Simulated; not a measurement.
The cell whose phonons are given is a generated cell of PtSe2: the first start was made by placing the elements on the sites of a structure type, and the end was not matched to a known phase here, so it may be hypothetical. Known forms of PtSe2 include space group No. 164.

Phonons of a relaxed structure of PtSe$_{2}$ by density-functional perturbation theory (low response-accuracy setting, no LO–TO term) at Γ and zone-boundary points with q components 0 or ½ of the primitive reciprocal vectors. Method: PBEsol (plane waves to 420 eV, PAW, scalar-relativistic). Γ-centred k-mesh 12×12×4, Fermi–Dirac smearing 0.05 eV. The values are rounded to 5 cm⁻¹; in metals and narrow-gap cells they move by 10 % and more with mesh and smearing.

```xyz
6
Lattice="3.6401 0.0000 0.0000 -1.8200 3.1524 0.0000 0.0000 0.0000 10.0368" Properties=species:S:1:pos:R:3 pbc="T T T"
Pt     0.0000     0.0000     2.5092
Pt     0.0000     0.0000     7.5276
Se     0.0000     2.1016     1.0305
Se     1.8200     1.0508     6.0489
Se     1.8200     1.0508     9.0063
Se     0.0000     2.1016     3.9879
```

Space group P6₃/mmc (No. 194).

Are there soft modes? Where, and how strong?

No instability shows at these points (nothing beyond 15i cm⁻¹, the threshold used here). Other wavevectors were not sampled, so this does not prove stability.

Give the phonon wavenumbers.


| q | wavenumbers (cm⁻¹; i marks imaginary) |
|---|---|
| Γ | 0 (×3), 55 (×2), 85, 90 (×2), 100 (×2), 105 (×2), 130 (×2), 140, 170, 180, 195 |
| M (½, 0, 0) | 50, 55, 70, 75, 80 (×2), 95, 110, 125 (×2), 130, 135, 145, 155, 175 (×2), 180 (×2) |
| A (0, 0, ½) | 35 (×4), 55 (×2), 95 (×4), 115 (×4), 150 (×2), 200 (×2) |
| L (½, 0, ½) | 45 (×2), 75 (×2), 90 (×2), 100 (×2), 120 (×2), 130 (×2), 160 (×2), 170 (×2), 180 (×2) |

No spin polarisation in the result.
